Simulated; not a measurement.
Given:

Relaxed ScOF (space group P4/nmm):

```
CELL_PARAMETERS angstrom
      7.07122     0.00000     0.00000
      3.53561     3.53561     0.00000
      0.00000     0.00000     5.02782
ATOMIC_POSITIONS crystal
  Sc 0.25000 0.00000 0.70892
  Sc 0.75000 0.00000 0.70892
  Sc 0.75000 0.50000 0.29108
  Sc 0.25000 0.50000 0.29108
  O  0.00000 0.00000 0.50000
  O  0.50000 0.00000 0.50000
  O  0.00000 0.50000 0.50000
  O  0.50000 0.50000 0.50000
  F  0.00000 0.50000 0.00000
  F  0.50000 0.50000 0.00000
  F  0.00000 0.00000 0.00000
  F  0.50000 0.00000 0.00000
```

The atoms are displaced by Q × the pattern below (from a DFPT mode at M = (0.5, 0.5, 0.0), largest move 1; Q in Å), at fixed cell. It is one choice among 2 degenerate patterns. (q is in reciprocal vectors of the primitive cell; the cell shown is doubled to hold the pattern.)

| atom | x | y | z |
|---|---|---|---|
| Sc1 | 0.014 | 1.000 | 0.000 |
| Sc2 | -0.014 | -1.000 | 0.000 |
| Sc3 | 1.000 | 0.014 | 0.000 |
| Sc4 | -1.000 | -0.014 | 0.000 |

Atoms not listed stay in place.

Level of theory: LDA (plane waves to 420 eV, PAW, scalar-relativistic). k mesh 9×9×7 (Γ-centred), Fermi-Dirac smearing 0.05 eV. Energies are smeared free energies. ScOF is run without spin polarisation. ScOF was relaxed with its symmetry unable to fall. The PAW data are the program's earlier set. This structure of ScOF comes from the Materials Project and wasn't matched to a measured cell, so whether it has been observed is unchecked. ΔE is measured from the undisplaced structure.

The scan covers Q from -0.280 to 0.280 Å in 13 points.

### Question
Is this a single well or a double well?

### Answer
A single well with its minimum at or next to zero displacement. This holds for this mode only: another, degenerate pair of modes at M is imaginary (124i cm⁻¹ in DFPT), so the P4/nmm structure is a saddle point at this level.

### Question
What is the energy change at Q = 0.280 Å?

### Answer
5166 meV/cell.

### Question
What harmonic wavenumber does the curvature at Q = 0 give?

### Answer
436 cm⁻¹.

(For displaced atoms, the force is minus the slope of the energy, and its curvature is a force constant, which sets phonon frequencies.)
